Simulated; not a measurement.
SrTi₂O₅:
```
CELL_PARAMETERS angstrom
      3.81968     0.00000     0.00000
      0.00000     3.81968     0.00000
      0.00000     0.00000    34.00000
ATOMIC_POSITIONS crystal
  Ti 0.00000 0.00000 0.44475
  O  0.50000 0.00000 0.44232
  O  0.00000 0.50000 0.44232
  Sr 0.50000 0.50000 0.50000
  O  0.00000 0.00000 0.50000
  Ti 0.00000 0.00000 0.55525
  O  0.50000 0.00000 0.55768
  O  0.00000 0.50000 0.55768
```
Free-standing layer in the xy plane with vacuum along z and no interaction between images.

Relaxed with r²SCAN+D4.

Question: All from plane-wave PAW r²SCAN+D4, unless another level is named. Give the HSE06 ionisation potential.

Answer: 5.86 eV.

Question: Predict the electron effective mass with spin–orbit coupling, in the valley at Γ.

Answer: 1.0 mₑ.

Question: What about the hole effective mass, in the valley at M?

Answer: 0.92 mₑ.

Space group P4/mmm (perovskite (001) sheet AB2X5). The layer was typed in or built on a layer type; whether it exists free-standing was not checked. Symmetry was held in the r²SCAN+D4 relaxation; its stability against distortions is not shown here. The run is not spin-polarised. Spin–orbit coupling is left out wherever it is not named.

Potentials: the later of the program's two PAW sets.

Edges and masses are those of Kohn–Sham bands, whose gap is no quasiparticle gap.
